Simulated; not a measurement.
Data:

V$_{2}$N:
```
V2N
1.0
    4.84929     0.00000     0.00000
   -2.42464     4.19961     0.00000
    0.00000     0.00000     4.49117
V N
6 3
Direct
  0.66435   0.00000   0.75287
  0.33565   0.00000   0.24713
  0.00000   0.66435   0.75287
  0.00000   0.33565   0.24713
  0.33565   0.33565   0.75287
  0.66435   0.66435   0.24713
  0.00000   0.00000   0.00000
  0.33333   0.66667   0.50000
  0.66667   0.33333   0.50000
```

This is the PBEsol-relaxed structure.

**Question.** All from plane-wave PAW PBEsol, unless another level is named. Predict the electronic character.

**Answer.** metallic (no gap).

**Question.** Give the formation energy from the elements (no fitted shifts).

**Answer.** -1117 meV/atom.

**Question.** Give the density of states at the Fermi level.

**Answer.** 0.54 states/eV per atom (mean over ±0.08 eV).

Space group P-31m. The workflow started from a Materials Project entry (that database holds measured and hypothetical structures alike); the Crystallography Open Database copy checked does not list it. Whether it is the stable phase at ambient conditions was not checked. The cell was relaxed with PBEsol under the symmetry of its start; whether a distortion lowers the energy is not shown. The run is not spin-polarised. With an odd number of electrons in the cell and no spin polarisation, the count alone makes it a metal. The references are the lowest solids computed at this level, not always the standard phases (solids in place of the gases).

Potentials: the later of the program's two PAW sets.
